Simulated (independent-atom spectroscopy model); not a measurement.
Calculated thin-foil intensities (RBEB ionisation, xraylib yields and rates) for an ideal detector. Only a fixed set of main lines is modelled (Kα, Kβ; from Sc Lℓ, Lη, Lα, Lβ1-4,6,15, Lγ1-3; from Gd Mα and Mβ, which are rough), and Siegbahn partners within 80 eV are merged at their weighted mean. Lines under 0.5 % are left out. Conditions: 200 keV beam, spectrum up to 10 keV.

Task: Every element of the compound shows at least one peak. Which elements are present, and in what ratio?

```
energy (keV)  relative intensity
       0.811                 6.1
       0.831                 1.4
       0.929                97.8
       0.949                25.1
       1.022                 4.9
       2.905                 3.7
       3.112                 1.1
       3.286               100.0
       3.487                39.2
       3.559                10.1
       3.608                0.74
       3.714                11.0
       3.922                 4.4
       4.160                 1.9
       8.041                93.4
       8.905                12.5
```

In this model the signal per atom, relative to the largest, is 0.978 for the peak at 0.929, 1.00 for the peak at 3.286.

Result: InCu. Assignments: 0.811 Cu Lℓ, 0.831 Cu Lη, 0.929 Cu Lα1,2, 0.949 Cu Lβ1, 1.022 Cu Lβ3,4, 2.905 In Lℓ, 3.112 In Lη, 3.286 In Lα1,2, 3.487 In Lβ1, 3.559 In Lβ3,4, 3.608 In Lβ6, 3.714 In Lβ2,15, 3.922 In Lγ1, 4.160 In Lγ2,3, 8.041 Cu Kα1,2, 8.905 Cu Kβ1,3. Intensity over signal per atom gives Cu 97.8/0.978 ≈ 100, In 100.0/1.00 ≈ 100, in the ratio 1 : 1.
